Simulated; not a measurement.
Input deck for the program, then the block of the output on the nuclei.

The cell is a COD entry, its atoms then relaxed with PBE in this cell.

```yaml
crystal:
  lattice:
    - [8.255, 0.0, 0.0]
    - [0.0, 11.759, 0.0]
    - [0.0, 0.0, 8.207]
  atoms:
    - { symbol: Cs, position: [0.9376684752, 0.25, 0.985186012] }
    - { symbol: Cs, position: [0.0623315248, 0.75, 0.014813988] }
    - { symbol: Cs, position: [0.5623315248, 0.75, 0.485186012] }
    - { symbol: Cs, position: [0.4376684752, 0.25, 0.514813988] }
    - { symbol: Pb, position: [0.0, 0.0, 0.5] }
    - { symbol: Pb, position: [0.0, 0.5, 0.5] }
    - { symbol: Pb, position: [0.5, 0.0, 0.0] }
    - { symbol: Pb, position: [0.5, 0.5, 0.0] }
    - { symbol: Br, position: [0.5049955177, 0.25, 0.0774721754] }
    - { symbol: Br, position: [0.4950044823, 0.75, 0.9225278246] }
    - { symbol: Br, position: [0.9950044823, 0.75, 0.5774721754] }
    - { symbol: Br, position: [0.0049955177, 0.25, 0.4225278246] }
    - { symbol: Br, position: [0.1989002351, 0.038383759, 0.8018327275] }
    - { symbol: Br, position: [0.8010997649, 0.538383759, 0.1981672725] }
    - { symbol: Br, position: [0.3010997649, 0.961616241, 0.3018327275] }
    - { symbol: Br, position: [0.6989002351, 0.461616241, 0.6981672725] }
    - { symbol: Br, position: [0.8010997649, 0.961616241, 0.1981672725] }
    - { symbol: Br, position: [0.1989002351, 0.461616241, 0.8018327275] }
    - { symbol: Br, position: [0.6989002351, 0.038383759, 0.6981672725] }
    - { symbol: Br, position: [0.3010997649, 0.538383759, 0.3018327275] }
kpoints:
  mp_grid: { grid: [4, 3, 4] }
scf:
  occupations: { method: fermi_dirac, width: 0.02 }
hamiltonian:
  xc: r2scan
  pseudopotentials: { kind: paw }
output:
  forces: true
  stress: true
  populations: true
  efg:
    quadrupole_moments_barn: { Cs: -0.00343, Br: 0.2579 }
    contact_densities: true
```

```sh
dft run input.yaml --threads 2 --pin off --max-ram 5120MiB --backend cpu --events-out ev --progress --plain --runs-dir out
```

Of the output, the block on the nuclei alone is shown; the set-up, the SCF iterations, energies, forces and stress are cut. One atom of each set with nearly equal values is shown.

```
--- PAW observables at the nuclei: V_zz in 10²¹ V/m², potentials from the cell's mean, atoms counted from 1 ---
  atom   1  Cs V_zz =    -2.297790   η = 0.9647   by run symmetry: allowed   C_q = +0.1906 MHz
            electrostatic potential = -9372.180332 V   contact ρ = 1899489.069700 e/Å³
  atom   5  Pb V_zz =    +0.852362   η = 0.5864   by run symmetry: allowed
            electrostatic potential = -17473.172332 V   contact ρ = 16525800.753147 e/Å³
  atom   9  Br V_zz =   +19.294121   η = 0.1296   by run symmetry: allowed   C_q = +120.3180 MHz
            electrostatic potential = -4906.467955 V   contact ρ = 292999.048457 e/Å³
  atom  13  Br V_zz =   +18.634684   η = 0.0037   by run symmetry: allowed   C_q = +116.2058 MHz
            electrostatic potential = -4906.461404 V   contact ρ = 292999.074192 e/Å³
```

Hardware: 2 threads of Arm Neoverse V2 (aarch64; 8 cores open to the job, memory cap 5.0 GiB, no GPU), a shared host with a load of 0.3 a core. Wall time 2.1 min, CPU time 4.2 min, peak memory 3.6 GiB.

Spin–orbit coupling is left out, which by the program's warning shifts gradients at and beside heavy atoms such as Pb by some per cent, and by up to a factor of two.
